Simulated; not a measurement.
Input:

Input:
```yaml
crystal:
  lattice:
    - [3.2903, 0.0, 0.0]
    - [0.0, 3.2903, 0.0]
    - [0.0, 0.0, 7.5148]
  atoms:
    - { symbol: Sc, position: [0.0, 0.5, 0.73083] }
    - { symbol: Sc, position: [0.5, 0.0, 0.26917] }
    - { symbol: Si, position: [0.0, 0.0, 0.0] }
    - { symbol: Si, position: [0.5, 0.5, 0.0] }
    - { symbol: O, position: [0.5, 0.0, 0.62254] }
    - { symbol: O, position: [0.0, 0.5, 0.37746] }
kpoints:
  mp_grid: { grid: [7, 7, 3] }
hamiltonian:
  xc: r2scan
  pseudopotentials: { paw: { folder: ./paw }, kind: paw }
scf:
  occupations: { method: gaussian, width: 0.05 }
relax:
  f_tol: 0.02
  max_steps: 150
  cell: {}
output: { eigenvalues: true }
```

Output (shortened):

```
Pseudopotential: Sc, paw, valence charge 11
Pseudopotential: Si, paw, valence charge 4
Pseudopotential: O, paw, valence charge 6
Functional definition: r2SCAN
Crystal: 6 atoms, lattice volume = 81.356 Å³
Basis set: ecut = 500 eV, 2047 PW (Γ), exchange–correlation on 96×96×240 points (64 copies of the dense FFT grid, shifted against one another)
Bands: 27, of which v1, the nominal top of the filled ones, is band 21 counted from 1 (20 counted from 0)
Symmetry: 16 space group operations
Space group: P4/nmm (ITA 129), of the structure as read, at distance tolerance 4.3e-5 Å
k-points: 20 of 147
SCF 1 converged in 13 iterations: F = -6699.606807 eV  dr2 = 9.24e-9
relax step   1: F+E_penalty+E_count = -6699.60680661 eV  Δ(F+E_penalty+E_count) = +0.000e0 eV  max|allowed force component| = 7.992e0 eV/Å  Δτ_max = 0.0000 Å  P = +2.744 GPa  Ω = 81.356 Å³  (13 SCF iters, dr2 threshold 1.00e-7 eV, accepted)
Crystal: 6 atoms, lattice volume = 81.184 Å³
Basis set: ecut = 500 eV, 2031 PW (Γ), exchange–correlation on 96×96×240 points (64 copies of the dense FFT grid, shifted against one another)
the search or the solves at the SCF's close seem to have found levels that the self-consistency loop had missed (the run counts 1) …
SCF 2 converged in 8 iterations: F = -6702.075881 eV  dr2 = 5.18e-8
relax step   2: F+E_penalty+E_count = -6702.07588068 eV  Δ(F+E_penalty+E_count) = -2.469e0 eV  max|allowed force component| = 3.821e0 eV/Å  Δτ_max = 0.1949 Å  P = -3.991 GPa  Ω = 81.184 Å³  energy of the carried Pulay correction = +6.270e-5 eV  (8 SCF iters, …
Crystal: 6 atoms, lattice volume = 77.338 Å³
Basis set: ecut = 500 eV, 1943 PW (Γ), exchange–correlation on 96×96×240 points (64 copies of the dense FFT grid, shifted against one another)
SCF 3 converged in 8 iterations: F = -6703.196096 eV  dr2 = 4.76e-7
relax step   3: F+E_penalty+E_count = -6703.19609579 eV  Δ(F+E_penalty+E_count) = -1.120e0 eV  max|allowed force component| = 1.188e0 eV/Å  Δτ_max = 0.1949 Å  P = +1.679 GPa  Ω = 77.338 Å³  energy of the carried Pulay correction = +1.501e-3 eV  (8 SCF iters, …
Crystal: 6 atoms, lattice volume = 76.611 Å³
SCF 4 converged in 8 iterations: F = -6703.213568 eV  dr2 = 4.38e-7
relax step   4: F+E_penalty+E_count = -6703.21356751 eV  Δ(F+E_penalty+E_count) = -1.747e-2 eV  max|allowed force component| = 1.221e0 eV/Å  Δτ_max = 0.1304 Å  P = +8.196 GPa  Ω = 76.611 Å³  energy of the carried Pulay correction = +1.780e-3 eV  (8 SCF iters, …
Crystal: 6 atoms, lattice volume = 80.050 Å³
Basis set: ecut = 500 eV, 2039 PW (Γ), exchange–correlation on 96×96×240 points (64 copies of the dense FFT grid, shifted against one another)
SCF 5 converged in 8 iterations: F = -6703.361662 eV  dr2 = 5.39e-7
relax step   5: F+E_penalty+E_count = -6703.36166163 eV  Δ(F+E_penalty+E_count) = -1.481e-1 eV  max|allowed force component| = 1.550e-1 eV/Å  Δτ_max = 0.0443 Å  P = -1.164 GPa  Ω = 80.050 Å³  energy of the carried Pulay correction = +4.796e-4 eV  (8 SCF …
Crystal: 6 atoms, lattice volume = 79.298 Å³
Basis set: ecut = 500 eV, 1983 PW (Γ), exchange–correlation on 96×96×240 points (64 copies of the dense FFT grid, shifted against one another)
SCF 6 converged in 8 iterations: F = -6703.371828 eV  dr2 = 8.50e-8
relax step   6: F+E_penalty+E_count = -6703.37182772 eV  Δ(F+E_penalty+E_count) = -1.017e-2 eV  max|allowed force component| = 1.526e-1 eV/Å  Δτ_max = 0.0163 Å  P = +0.004 GPa  Ω = 79.298 Å³  energy of the carried Pulay correction = +7.594e-4 eV  (8 SCF …
Crystal: 6 atoms, lattice volume = 79.315 Å³
SCF 7 converged in 6 iterations: F = -6703.373671 eV  dr2 = 1.38e-7
relax step   7: F+E_penalty+E_count = -6703.37367096 eV  Δ(F+E_penalty+E_count) = -1.843e-3 eV  max|allowed force component| = 4.011e-2 eV/Å  Δτ_max = 0.0058 Å  P = -0.022 GPa  Ω = 79.315 Å³  energy of the carried Pulay correction = +7.528e-4 eV  (6 SCF …
Crystal: 6 atoms, lattice volume = 79.260 Å³
SCF 8 converged in 6 iterations: F = -6703.373864 eV  dr2 = 3.46e-8
relax step   8: F+E_penalty+E_count = -6703.37386403 eV  Δ(F+E_penalty+E_count) = -1.931e-4 eV  max|allowed force component| = 3.183e-3 eV/Å  Δτ_max = 0.0025 Å  P = +0.024 GPa  Ω = 79.260 Å³  energy of the carried Pulay correction = +7.734e-4 eV  (6 SCF …
Crystal: 6 atoms, lattice volume = 79.260 Å³
SCF 9 converged in 6 iterations: F = -6703.372983 eV  dr2 = 5.12e-11
relax step   9: F+E_penalty+E_count = -6703.37298342 eV  Δ(F+E_penalty+E_count) = +8.806e-4 eV  max|allowed force component| = 3.223e-3 eV/Å  Δτ_max = 0.0000 Å  P = +0.036 GPa  Ω = 79.260 Å³  stress off target by 4.80e-2 GPa  SCF on the basis re-selected at …
SCF converged after 6 iterations
Free energy (F): -6703.372983 eV
Harris-Foulkes:  -6703.372983 eV  (|F-HF|=3.64e-11)
Internal energy: -6703.367731 eV  (E = F + TS)
E sigma→0 (E₀):  -6703.370357 eV
Entropy (-TS):   -0.005252 eV (-0.875 meV/atom)
Fermi energy:    11.296730 eV
--- Per-component energies (eV) ---
  E_band       = -279.642263
  E_kinetic    = 840.842190
  E_local      = -2910.911396  (includes V_loc(G=0)·N_el)
  E_nonlocal   = 428.020713
  E_hartree    = 1161.229346
  E_xc         = -417.095878
  E_vxc        = -544.043767  (∫ρ·V_xc dr)
  E_paw        = -3362.074828  (= ΣΔE_a)
  E_vpaw       = -448.482033  (= ΣTr[D̂ρ^β])
  E_aug_tail   = 0.000569  (compensation charges beyond the density's cutoff)
  E_vtau       = 32.472430  (kinetic-family band-sum trace: ∫τ·v_τ [+ j·A + Jᵃ·Aᵃ] dr)
  E_ewald      = -2442.684715
  E_core_change = -0.693731  (= ΣΔE_core)
  E_smearing   = -0.005252  (= −TS)
  E_closure    =  0.000000  (closes the sum)
  Σ components = -6703.372983   (vs F -6703.372983, Δ=0.00e0)
--- Forces (eV/Å), atoms counted from 1 ---
  atom   1  Sc     0.00000000     0.00000000     0.00003746
  atom   2  Sc     0.00000000     0.00000000    -0.00003746
  atom   3  Si     0.00000000     0.00000000     0.00000000
  atom   4  Si     0.00000000     0.00000000     0.00000000
  atom   5  O      0.00000000     0.00000000    -0.00322301
  atom   6  O      0.00000000     0.00000000     0.00322301
  max |Σ_I F_I| component: 4.34e-19 eV/Å
--- Stress (GPa, compression-positive) ---
        0.047971       0.000000       0.000000
        0.000000       0.047971       0.000000
        0.000000       0.000000       0.011720
  P = ⅓ Tr σ = 0.0359 GPa (0.359 kbar)
--- Band table (eV; the first three rows and the last of 20) ---
  k-point 0: bands = ["-40.8440", "-40.8130", "-18.6264", "-18.3995", "-18.3995", "-18.3826", "-18.3454", "-18.3454", "-9.0389", "-8.4899", "-2.1685", "5.0319", "5.7633", "6.6012", "6.6012", "7.8773", "7.8773", "8.7457", "9.8064", "9.8064", "10.5615", …
  k-point 1: bands = ["-40.8440", "-40.8130", "-18.6245", "-18.3994", "-18.3994", "-18.3848", "-18.3455", "-18.3455", "-9.0333", "-8.4913", "-2.2056", "5.1298", "6.2690", "6.6012", "6.6012", "7.7667", "7.8640", "7.8640", "9.8536", "9.8536", "10.6848", …
  k-point 2: bands = ["-40.8382", "-40.8103", "-18.6257", "-18.4784", "-18.3906", "-18.3888", "-18.3641", "-18.3419", "-8.9331", "-8.4320", "-1.8832", "5.0113", "5.8327", "6.4233", "6.5035", "7.2589", "7.5745", "7.6248", "8.8553", "10.0531", "11.2121", …
  k-point 19: bands = ["-40.7874", "-40.7859", "-18.6197", "-18.6057", "-18.5429", "-18.5211", "-18.4428", "-18.4281", "-8.5377", "-8.5115", "2.8668", "4.6576", "4.7932", "5.0904", "5.1198", "6.4236", "6.8459", "6.9270", "7.3088", "7.3229", "9.9270", …
--- Relaxed structure (8 steps of the walk, 8 accepted, 1 SCFs on fresh bases) ---
  F+E_penalty+E_count = -6703.37298342 eV   max|allowed force component| = 3.223e-3 eV/Å   (the final SCF, on the basis selected at the relaxed cell)
  cell:  # Å, volume = 79.2601 Å³
    - [3.2437784471618367, 0.0, 0.0]
    - [0.0, 3.2437784471618367, 0.0]
    - [0.0, 0.0, 7.532729709287787]
  atoms:
    - { symbol: Sc, position: [0.0, 0.5, 0.6658612741510426] }
    - { symbol: Sc, position: [0.5, 0.0, 0.3341387258489575] }
    - { symbol: Si, position: [0.0, 0.0, -3.0778791646294552e-19] }
    - { symbol: Si, position: [0.5, 0.5, -3.0778791646294543e-19] }
    - { symbol: O, position: [0.5, 0.0, 0.6106679729357558] }
    - { symbol: O, position: [0.0, 0.5, 0.38933202706424413] }
```

Cost: about 60 core-seconds (a rough figure) on shared cores.

The start of the workflow was typed in or built on a structure type; neither database checked (COD, Materials Project) lists it. Whether it is the stable phase at ambient conditions was not checked. The r²SCAN relaxation kept the symmetry of its start; its stability against distortions is not shown here. No spin polarisation was allowed.

Potentials: the earlier of the program's two PAW sets. The files were generated under PBE; for other functionals the program regenerates the frozen cores, and for LDA and PBEsol the local potential too.

The program is a plane-wave DFT code.
